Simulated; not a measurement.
# Sr2InN2: field gradients at two levels of theory

Cell: a computed structure from the Materials Project (it need not be an observed phase).

Space group Cmce (No. 64); a = 5.3934, b = 12.0241, c = 12.9107 Å.

```
site  Wyckoff  site symmetry       x       y       z
 Sr1       8f            m..  0.0000  0.9628  0.8581
 Sr5       8f            m..  0.0000  0.6410  0.9506
  In       8f            m..  0.0000  0.7632  0.6790
 N13       8f            m..  0.0000  0.9376  0.6391
 N17       8f            m..  0.0000  0.6538  0.5506
```

One atom of each set is listed; the run and its k-mesh use a cell of 20 atoms with edges of 6.59, 6.59, 12.91 Å.

First run. Computed with an electronic-structure code: DFT, PBE, plane waves and PAW, scalar-relativistic, 420 eV cutoff, Γ-centred 7×7×3 k-points, Fermi–Dirac smearing 0.05 eV.

```tsv
site	V_zz (10²¹ V/m²)	η
Sr1	6.82	0.51
Sr5	6.11	0.95
In	19.04	0.93
N13	4.46	0.17
N17	4.89	0.16
```

Second run. The same atoms and settings, except that the functional is r2SCAN and the cutoff is 500 eV.

Q: Given the first result, estimate the second.

A: 

```
site   V_zz     η  change of V_zz
 Sr1   7.07  0.51           +0.25
 Sr5   6.28  0.93           +0.17
  In  19.45  0.93           +0.41
 N13   4.70  0.17           +0.24
 N17   5.12  0.17           +0.23
```

The largest change of V_zz is on In, from 19.04 to 19.45. In per cent, |V_zz| changes by +3 to +4 on Sr, +2 on In, +5 on N (all sites that start above 2).

The run finds no gap above 0.1 eV (a metal, or nearly one), so the gradients can move by 10 % or more with the k-mesh. Without spin–orbit coupling (the program notes it for In and Sr) the gradients can shift by some per cent, and by up to a factor of two, as the program warns.

Time and hardware: of two timed runs behind this (inputs of 20 atoms), the shorter took 57 s of wall time and the longer 1.9 min, on 2 threads of Arm Neoverse V2. Launch command: `dft run input.yaml --threads 2 --pin off --max-ram 5120MiB --backend cpu --events-out ev --progress --plain --runs-dir out`. The hosts were shared, and the program was a development build.
